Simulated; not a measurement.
Input and command of a plane-wave DFT calculation:

```yaml
crystal:
  lattice:
    - [-1.858852837, 1.858852837, 4.1522427009]
    - [1.858852837, -1.858852837, 4.1522427009]
    - [1.858852837, 1.858852837, -4.1522427009]
  atoms:
    - { symbol: Mo, position: [0.5, 0.5, 0.0] }
    - { symbol: Mo, position: [0.25, 0.75, 0.5] }
    - { symbol: Mo, position: [0.75, 0.25, 0.5] }
    - { symbol: Ru, position: [0.0, 0.0, 0.0] }
basis:
  ecutwfc: 420
kpoints:
  mp_grid: { grid: [6, 6, 6] }
hamiltonian:
  xc: pbe
scf:
  occupations: { method: gaussian, width: 0.1 }
  lower_state_search: "off"
output:
  forces: true
  stress: true
  eigenvalues: true
```

```bash
dft run input.yaml --threads 1 --pin off --max-ram 2560MiB --backend cpu --events-out ev --progress --plain --runs-dir out
```

Processor: Arm Neoverse N1, 1 thread, on a host shared with other jobs.

Estimate time, memory and problem size.

About 5.8 s on 1 thread of Arm Neoverse N1, on a shared host, peak memory 0.36 GiB. It solves 35 bands at 30 k points (the mesh reduced by the symmetry that the task leaves, which can be less than the crystal's) with about 1081 plane waves, in 6 SCF iterations.
